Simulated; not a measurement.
## LaNiI and its competing phases

Method: DFT PBE, scalar-relativistic, plane waves, PAW. Settings: cutoff 420 eV, Γ-centred meshes spaced at most about 0.3 Å⁻¹, and about 0.25 Å⁻¹ or finer for metals (2π included), Gaussian smearing. Spin is collinear in cells that carry moments; the others ran without spin or lost their moments.

Formation energies are uncorrected and refer to the elements' standard structures at the same level.

Temperature and zero-point effects are left out. Weakly bound directions are ill-defined at this level, which has no dispersion term (LaI3 Cmcm). Spin–orbit coupling, which can matter for I, is left out. No Hubbard U is applied to the 3d shell of Ni. The reference form of I is held partly by dispersion forces, which this level lacks. Another magnetic order may lie lower.

The competitors are the elements and 15 reference phases of this chemical system (from databases or known types, among them La2I5, La2Ni2I, La2Ni3, La2Ni7, La7Ni16, La7Ni3, LaI, LaI2), relaxed at the same level; other known phases may be missing.

The candidate was reached from: random cell.

```
CELL_PARAMETERS angstrom
5.26231 0.00000 0.00000
-2.63115 4.55729 0.00000
0.00000 0.00000 3.70455
ATOMIC_POSITIONS crystal
La 0.00000 0.00000 0.50000
Ni 0.33333 0.66667 0.00000
I 0.66667 0.33333 0.50000
```

Problem. Where does it stand against these competitors?

Solution. Not stable. Its formation energy is 0.064 eV/atom. The lowest competing mixture at this composition is this:

```csv
phase,space group,source,share of atoms,ΔE_f (eV/atom)
LaI3,Cmcm (No. 63),Materials Project,0.2899,-1.551
La2Ni7,R-3m (No. 166),Materials Project,0.1304,-0.310
La2Ni2I,P-6m2 (No. 187),Materials Project,0.5797,-0.731
```

The mixture lies at -0.914 eV/atom, and the candidate lies 0.98 eV/atom above it. The candidate matches no cell in the subsets of the Crystallography Open Database and the Materials Project at hand. The margin is far too high for a likely synthesis. It carries parallel moments up to 0.3 μB.
